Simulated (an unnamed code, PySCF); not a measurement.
ClGa (SMILES [Cl][Ga]): properties at several levels of theory

**Molecular properties.** Dipole moment: 2.61 D (B3LYP/def2-TZVPD, PySCF) [1]. Dipole moment: 2.68 D (CAM-B3LYP/def2-TZVPD, PySCF) [1]. Dipole moment: 2.49 D (M06-2X/def2-TZVPD, PySCF) [1]. Dipole moment: 2.44 D (PBE/def2-TZVPD, PySCF) [1]. Dipole moment: 2.55 D (PBE0/def2-TZVPD, PySCF) [1]. Highest occupied level: -7.41 eV (B3LYP/def2-TZVPD, PySCF) [1]. Highest occupied level: -8.82 eV (CAM-B3LYP/def2-TZVPD, PySCF) [1]. Highest occupied level: -8.37 eV (M06-2X/def2-TZVPD, PySCF) [1]. Highest occupied level: -6.57 eV (PBE/def2-TZVPD, PySCF) [1]. Highest occupied level: -7.54 eV (PBE0/def2-TZVPD, PySCF) [1]. Mean static polarisability: 49.5 bohr³ (B3LYP/def2-TZVPD, PySCF) [1]. Mean static polarisability: 48.7 bohr³ (CAM-B3LYP/def2-TZVPD, PySCF) [1]. Mean static polarisability: 50.9 bohr³ (M06-2X/def2-TZVPD, PySCF) [1]. Mean static polarisability: 50.5 bohr³ (PBE/def2-TZVPD, PySCF) [1]. Mean static polarisability: 49.6 bohr³ (PBE0/def2-TZVPD, PySCF) [1]. Orbital gap: 5.43 eV (B3LYP/def2-TZVPD, PySCF) [1]. Orbital gap: 7.97 eV (CAM-B3LYP/def2-TZVPD, PySCF) [1]. Orbital gap: 7.37 eV (M06-2X/def2-TZVPD, PySCF) [1]. Orbital gap: 4.10 eV (PBE/def2-TZVPD, PySCF) [1]. Orbital gap: 5.80 eV (PBE0/def2-TZVPD, PySCF) [1]. Atomisation energy: 113.1 kcal/mol (CCSD(T)/CBS(def2-TZVPP,def2-QZVPP) + [CCSDT(Q) - CCSD(T)]/def2-QZVPP + [CCSDTQ - CCSDT(Q)]/def2-SVP, the unnamed code) [2]. Atomisation energy De: 472.8 kJ/mol (CCSD(T)/CBS(def2-TZVPPD,def2-QZVPPD), the unnamed code) [3].

[1] gas phase, geometry PBE-D3(BJ)/def2-TZVP. [2] electronic, to ground-state atoms. No spin-orbit coupling. [3] geometry B3LYP-D3(BJ)/def2-TZVP (unnamed code). Frozen core, no spin-orbit coupling.

Read each number with its level of theory.
